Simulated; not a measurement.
Q: K$_{2}$Te (anti-fluorite, Fm-3m) is relaxed with plane-wave PAW PBE. What lattice parameters of the conventional cell result?

A: a = 8.233 Å.

Q: Is it a metal or does it have a gap at this level?

A: A gap of 2.14 eV, indirect.

The workflow started from an entry of the Crystallography Open Database (COD). Whether it is the stable phase at ambient conditions was not checked. Symmetry was held in the PBE relaxation; whether a distortion lowers the energy is not shown. Spin–orbit coupling is left out wherever it is not named.

Potentials: the later of the program's two PAW sets.
